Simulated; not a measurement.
A starting guess for AlVB:

```
CELL_PARAMETERS angstrom
      1.58520    -6.90760     0.00000
      1.58520     6.90760     0.00000
      0.00000     0.00000     3.06230
ATOMIC_POSITIONS crystal
  Al 0.69871 0.30129 0.25000
  Al 0.30129 0.69871 0.75000
  B  0.46636 0.53364 0.75000
  B  0.53364 0.46636 0.25000
  V  0.08953 0.91047 0.75000
  V  0.91047 0.08953 0.25000
```

Spin-polarised; directions of the starting spins, atom by atom: 0 0 0 0 ↑ ↑.

What pressure and largest force component does DFT-PBEsol with PAW potentials find here?

-9.4 GPa and 1.39 eV/Å.

Cell and atoms are relaxed under the start's symmetry. What changes?

The volume shrinks by 3.8 % and the energy changes by -47 meV/atom; space group Cmcm. Structure at the end of this first relaxation, on a coarse k-mesh:
```
CELL_PARAMETERS angstrom
      1.52678    -7.06144     0.00000
      1.52678     7.06144     0.00000
      0.00000     0.00000     2.99356
ATOMIC_POSITIONS crystal
  Al 0.69290 0.30710 0.25000
  Al 0.30710 0.69290 0.75000
  B  0.46792 0.53208 0.75000
  B  0.53208 0.46792 0.25000
  V  0.08304 0.91696 0.75000
  V  0.91696 0.08304 0.25000
```

The start of the workflow was typed in or built on a structure type; neither database checked (COD, Materials Project) lists it. Its standing as an ambient phase is unchecked. The PBEsol relaxation kept the symmetry of its start; its stability against distortions is not shown here. The workflow began spin-polarised and lost its moments.

Potentials: the earlier of the program's two PAW sets. The files were generated under PBE; for other functionals the program regenerates the frozen cores, and for LDA and PBEsol the local potential too.
